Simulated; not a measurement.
TePb$_{2}$S:
```
TePb2S
1.0
    2.18131     1.25938     7.11350
   -2.18131     1.25938     7.11350
    0.00000    -2.51876     7.11350
Te Pb S
1 2 1
Direct
  0.50000   0.50000   0.50000
  0.74121   0.74121   0.74121
  0.25879   0.25879   0.25879
  0.00000   0.00000   0.00000
```

Relaxed with PBEsol. Special points in fractions of this cell's reciprocal vectors: Γ (0.000, 0.000, 0.000); T (0.500, 0.500, 0.500); H2 (0.812, 0.188, 0.500); H0 (0.500, -0.188, 0.188); L (0.500, 0.000, 0.000); S0 (0.344, -0.344, 0.000); S2 (0.656, 0.000, 0.344); F (0.500, 0.000, 0.500).

**Question.** List the band energies nearest the valence-band maximum at these points for plane-wave PAW PBEsol.

**Answer.** In eV from the valence-band maximum; about four levels below and three above (degenerate sets whole), none deeper than 8.9 eV; points with the same levels are listed once.

```tsv
k	below	above
Γ	-1.77 -0.81 -0.81 0.00	0.53 1.48 1.48
T	-1.14 -0.94 -0.94 -0.93	2.19 2.50 2.53 2.53
H2	-3.00 -2.57 -1.46 -1.45	2.19 2.45 3.09
L	-2.99 -2.19 -2.08 -1.96	3.00 3.04 3.43
S0	-3.39 -2.33 -1.95 -0.75	1.57 2.70 3.13
F	-3.15 -1.34 -1.18 -0.03	0.40 1.55 1.58
```

Space group R-3m. The first step of the workflow began from a Materials Project structure, measured or hypothetical; the Crystallography Open Database copy checked does not list it. Its standing as an ambient phase is unchecked. Symmetry was held in the PBEsol relaxation; of distortions, only those at the zone centre were tested. Spin–orbit coupling is left out wherever it is not named.

Potentials: the later of the program's two PAW sets.
